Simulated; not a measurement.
LiMnO$_{2}$:
```xyz
16
Lattice="5.3377 0.0000 0.0000 0.0000 5.6827 0.0000 -2.4684 0.0000 4.7319" Properties=species:S:1:pos:R:3 pbc="T T T"
Li    -1.8513     3.5174     3.5489
Li    -0.6171     2.1652     1.1830
Mn    -1.8513     0.7573     3.5489
Mn    -0.6171     4.9253     1.1830
O      4.0033     3.6501     0.0000
O      1.3344     2.0326     0.0000
O      1.3344     5.1000     0.0000
O      4.0033     0.5826     0.0000
Li     2.0517     3.5174     1.1830
Li     0.8175     2.1652     3.5489
Mn     2.0517     0.7573     1.1830
Mn     0.8175     4.9253     3.5489
O      0.1002     3.6501     2.3659
O      2.7691     2.0326     2.3659
O      2.7691     5.1000     2.3659
O      0.1002     0.5826     2.3659
```
The run is spin-polarised; directions of the spins, atom by atom: 0 0 ↑ ↑ 0 0 0 0 0 0 ↓ ↓ 0 0 0 0.

Relaxed with PBEsol.

Task: Which orbitals make up the states near the band edges in PBEsol (plane waves, PAW)?

Result: Top 1 eV of the valence band: Mn 3d 67 %, O 2p 27 %. Bottom 1 eV of the conduction band: Mn 3d 78 %, O 2p 19 %. Projections are on Löwdin-orthogonalised atomic valence shells; empty p or d shells of many metals are not among them.

Task: Tabulate the density of states.

Result: States/eV per cell of 16 atoms, in 0.25 eV bins, energy from the valence-band maximum.

| E (eV) | total | O 2p | Mn 3d | O 2s |
|---|---|---|---|---|
| -7.39 | 0.00 | 0.00 | 0.00 | 0.00 |
| -7.14 | 3.09 | 2.10 | 0.67 | 0.02 |
| -6.89 | 6.38 | 4.32 | 1.42 | 0.09 |
| -6.64 | 10.63 | 7.43 | 2.22 | 0.15 |
| -6.39 | 12.64 | 8.88 | 2.71 | 0.15 |
| -6.14 | 11.26 | 7.92 | 2.42 | 0.14 |
| -5.89 | 11.02 | 7.88 | 2.41 | 0.12 |
| -5.64 | 15.28 | 10.17 | 4.41 | 0.14 |
| -5.39 | 15.74 | 10.16 | 5.03 | 0.15 |
| -5.14 | 9.63 | 6.74 | 2.55 | 0.08 |
| -4.89 | 8.20 | 5.85 | 2.01 | 0.10 |
| -4.64 | 10.79 | 7.90 | 2.41 | 0.16 |
| -4.39 | 9.71 | 7.30 | 1.93 | 0.16 |
| -4.14 | 11.67 | 9.02 | 2.12 | 0.20 |
| -3.89 | 10.59 | 8.41 | 1.76 | 0.12 |
| -3.64 | 13.35 | 10.82 | 2.13 | 0.08 |
| -3.39 | 12.32 | 10.45 | 1.52 | 0.07 |
| -3.14 | 8.60 | 7.75 | 0.61 | 0.05 |
| -2.89 | 7.66 | 6.95 | 0.54 | 0.02 |
| -2.64 | 3.37 | 3.13 | 0.18 | 0.01 |
| -2.39 | 0.08 | 0.08 | 0.00 | 0.00 |
| -2.14 | 0.00 | 0.00 | 0.00 | 0.00 |
| -1.89 | 3.11 | 0.64 | 2.38 | 0.01 |
| -1.64 | 16.83 | 4.39 | 12.02 | 0.06 |
| -1.39 | 24.27 | 7.31 | 16.48 | 0.06 |
| -1.14 | 3.79 | 1.34 | 2.39 | 0.01 |
| -0.89 | 0.57 | 0.13 | 0.38 | 0.02 |
| -0.64 | 3.79 | 0.89 | 2.64 | 0.10 |
| -0.39 | 7.93 | 2.05 | 5.43 | 0.20 |
| -0.14 | 3.72 | 1.23 | 2.30 | 0.08 |
| 0.11 | 0.00 | 0.00 | 0.00 | 0.00 |
| 0.36 | 0.00 | 0.00 | 0.00 | 0.00 |
| 0.61 | 0.00 | 0.00 | 0.00 | 0.00 |
| 0.86 | 0.00 | 0.00 | 0.00 | 0.00 |
| 1.11 | 1.21 | 0.29 | 0.82 | 0.05 |
| 1.36 | 17.74 | 3.32 | 13.65 | 0.28 |
| 1.61 | 16.02 | 2.88 | 12.57 | 0.19 |
| 1.86 | 26.32 | 4.61 | 21.07 | 0.23 |
| 2.11 | 2.72 | 0.90 | 1.74 | 0.05 |
| 2.36 | 2.43 | 0.53 | 1.73 | 0.04 |
| 2.61 | 9.16 | 1.86 | 6.67 | 0.20 |
| 2.86 | 4.41 | 0.86 | 3.31 | 0.09 |
| 3.11 | 3.60 | 0.81 | 2.42 | 0.20 |
| 3.36 | 7.86 | 2.05 | 5.19 | 0.35 |
| 3.61 | 4.53 | 1.36 | 2.92 | 0.17 |
| 3.86 | 0.02 | 0.01 | 0.01 | 0.00 |
| 4.11 | 0.00 | 0.00 | 0.00 | 0.00 |
| 4.36 | 0.00 | 0.00 | 0.00 | 0.00 |
| 4.61 | 0.00 | 0.00 | 0.00 | 0.00 |
| 4.86 | 0.08 | 0.00 | 0.01 | 0.03 |
| 5.11 | 0.31 | 0.01 | 0.03 | 0.11 |
| 5.36 | 0.49 | 0.03 | 0.04 | 0.16 |
| 5.61 | 0.67 | 0.06 | 0.04 | 0.20 |
| 5.86 | 0.94 | 0.10 | 0.06 | 0.25 |

Space group Pmmn. The workflow started from a Materials Project entry (that database holds measured and hypothetical structures alike); the Crystallography Open Database files this formula in space group No. 59, but the cells were not matched. Its standing as an ambient phase is unchecked. Symmetry was held in the PBEsol relaxation, as lowered by the spin order; its stability against distortions is not shown here. The final state is antiferromagnetic, chosen from 5 collinear starts compared on coarse meshes (ties went to the first, and starts can fall back to one state), not a proven ground state. No Hubbard U is applied.

Potentials: the later of the program's two PAW sets.
